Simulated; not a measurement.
**CdHg4C6S6Br4N6 — quadrupolar parameters**

The cell is a structure deposited in the COD whose atoms were relaxed with PBE, the cell held.

Space group Fmm2 (No. 42); a = 18.4636, b = 22.3222, c = 6.3678 Å.

```
site  Wyckoff  site symmetry       x       y       z
  Cd       4a            mm2  0.5000  0.5000  0.0340
  Hg      16e              1  0.6528  0.6905  0.5029
  C6      16e              1  0.6270  0.5724  0.7298
 C10       8c            m..  0.5000  0.6183  0.3681
 S12      16e              1  0.6862  0.5853  0.5385
 S16       8c            m..  0.5000  0.6856  0.4764
  Br      16e              1  0.6575  0.8039  0.5247
 N22       8c            m..  0.5000  0.4297  0.2939
 N24      16e              1  0.5865  0.5622  0.8665
```

One atom of each set is listed; the run and its k-mesh use a cell of 27 atoms with edges of 11.61, 9.77, 14.48 Å.

Computed with an electronic-structure code: DFT, PBE, plane waves and PAW, scalar-relativistic, 420 eV cutoff, Γ-centred 5×5×5 k-points, Fermi–Dirac smearing 0.02 eV.

V_zz is the principal component of the electric field gradient with the largest magnitude, η = (V_xx − V_yy)/V_zz and C_Q = eQV_zz/h. ν_Q = 3|C_Q|/[2I(2I − 1)].

201Hg: I = 3/2, Q = 387.0 mb; ³³S: I = 3/2, Q = -69.40 mb; ⁸¹Br: I = 3/2, Q = 257.9 mb; ¹⁴N: I = 1, Q = 20.44 mb. Q values from Pyykkö, Mol. Phys. 116, 1328 (2018).

| site | atoms | first shell | C_Q (MHz) | η | ν_Q (MHz) |
| --- | --- | --- | --- | --- | --- |
| Hg | 4 | 2 S at 2.44–2.83 Å, 1 Br at 2.54 Å; also 2 Br at 3.05–3.33 Å | -331 | 0.46 | 165 |
| S12 | 4 | 1 C at 1.66 Å; also 1 Hg at 2.44 Å | 37.0 | 0.74 | 18.5 |
| S16 | 2 | 1 C at 1.65 Å; also 2 Hg at 2.83 Å | -33.0 | 0.87 | 16.5 |
| Br | 4 | 1 Hg at 2.54 Å; also 2 Hg at 3.05–3.33 Å | 224 | 0.56 | 112 |
| N22 | 2 | 1 C at 1.17 Å, 1 Cd at 2.28 Å, angle 157° | -1.94 | 0.51 | 2.91 |
| N24 | 4 | 1 C at 1.17 Å; also 1 Cd at 2.37 Å | -2.39 | 0.54 | 3.58 |

At Hg V_zz points along its shortest bond, to S (within 8°). At Br V_zz points along its bond to Hg (within 2°). At N22 V_zz points along the shorter of its two bonds, to C (within 4°).

Cd, C have no stable isotope with a ground-state quadrupole moment in the table, so these sites are left out.

Spin–orbit coupling is left out, which by the program's warning shifts gradients at and beside heavy atoms such as Hg by some per cent, and by up to a factor of two. The database positions were far from equilibrium, so the relaxed structure may not be the compound's real one.

The run behind this (27 atoms in its input) took 19 min on 2 threads of Intel Xeon Platinum 8259CL (Skylake/Cascade Lake), with a peak memory of 2.7 GiB. The command was `dft run input.yaml --threads 2 --pin off --max-ram 5120MiB --backend cpu --events-out ev --progress --plain --runs-dir out`. The host was shared, so the time is rough. The program was a development build.
